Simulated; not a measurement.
B:
```xyz
12
Lattice="2.4419 1.4098 4.1610 -2.4419 1.4098 4.1610 0.0000 -2.8197 4.1610" Properties=species:S:1:pos:R:3 pbc="T T T"
B     -1.5731     0.9082     2.8055
B      1.5731    -0.9082     9.6775
B      0.0000    -1.8164     2.8055
B      0.0000     1.8164     9.6775
B      1.5731     0.9082     2.8055
B     -1.5731    -0.9082     9.6775
B     -1.0022     0.5786     4.4645
B      1.0022    -0.5786     8.0185
B      0.0000    -1.1573     4.4645
B      0.0000     1.1573     8.0185
B      1.0022     0.5786     4.4645
B     -1.0022    -0.5786     8.0185
```

Relaxed with r²SCAN+D4. Special points in fractions of this cell's reciprocal vectors: Γ (0.000, 0.000, 0.000); T (0.500, 0.500, 0.500); H2 (0.757, 0.243, 0.500); H0 (0.500, -0.243, 0.243); L (0.500, 0.000, 0.000); S0 (0.372, -0.372, 0.000); S2 (0.628, 0.000, 0.372); F (0.500, 0.000, 0.500).

Task: List the band energies nearest the valence-band maximum at these points for r²SCAN+D4 in a plane-wave PAW code.

Result: In eV from the valence-band maximum; about four levels below and three above (degenerate sets whole), none deeper than 8.9 eV; points with the same levels are listed once.

```
k                     below           above
--  -----------------------  --------------
Γ   -1.45 -0.95 -0.95 -0.39  1.62 4.92 4.92
T    -3.14 -1.97 -1.97 0.00  2.84 2.99 2.99
H2  -2.64 -2.44 -2.06 -1.93  1.88 2.90 3.34
L   -2.80 -2.11 -1.81 -0.69  2.13 3.46 3.95
S0  -2.92 -2.62 -2.13 -1.86  2.04 2.40 3.41
F   -3.10 -2.81 -2.25 -2.11  1.61 2.89 3.05
```

Space group R-3m (α-B12). The r²SCAN+D4 relaxation kept the symmetry of its start.

Potentials: the earlier of the program's two PAW sets. The files were generated under PBE; for other functionals the program regenerates the frozen cores, and for LDA and PBEsol the local potential too.
